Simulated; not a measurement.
Task: Write an input for a single-point calculation of SrAc3 with PBEsol (scalar-relativistic), a cutoff of 600 eV (density cutoff 5 times that), a Γ-centred 4×4×4 mesh and Gaussian smearing of 0.05 eV, without spin polarisation. Forces, stress and eigenvalues are wanted. The structure:
```
CELL_PARAMETERS angstrom
-2.9428465212 2.9428465212 5.8313650582
2.9428465212 -2.9428465212 5.8313650582
2.9428465212 2.9428465212 -5.8313650582
ATOMIC_POSITIONS crystal
Ac 0.5000000000 0.5000000000 0.0000000000
Ac 0.7500000000 0.2500000000 0.5000000000
Ac 0.2500000000 0.7500000000 0.5000000000
Sr 0.0000000000 0.0000000000 0.0000000000
```

Result: 
```yaml
crystal:
  lattice:
    - [-2.9428465212, 2.9428465212, 5.8313650582]
    - [2.9428465212, -2.9428465212, 5.8313650582]
    - [2.9428465212, 2.9428465212, -5.8313650582]
  atoms:
    - { symbol: Ac, position: [0.5, 0.5, 0.0] }
    - { symbol: Ac, position: [0.75, 0.25, 0.5] }
    - { symbol: Ac, position: [0.25, 0.75, 0.5] }
    - { symbol: Sr, position: [0.0, 0.0, 0.0] }
basis:
  ecutwfc: 600
  ecutrho_ratio: 5
kpoints:
  mp_grid: { grid: [4, 4, 4] }
hamiltonian:
  xc: pbesol
scf:
  occupations: { method: gaussian, width: 0.05 }
output:
  forces: true
  stress: true
  eigenvalues: true
```

Run as written, it has 73 valence electrons, 6731 plane waves at Γ, 16 symmetry operations and 13 irreducible k-points; it took 7 SCF iterations in all. It took roughly 30 core-seconds on a shared host.

The chain of runs began from a structure of the Materials Project database, expanded in volume; all values here are this work's own. Such entries can be computed or ordered models and not known phases.
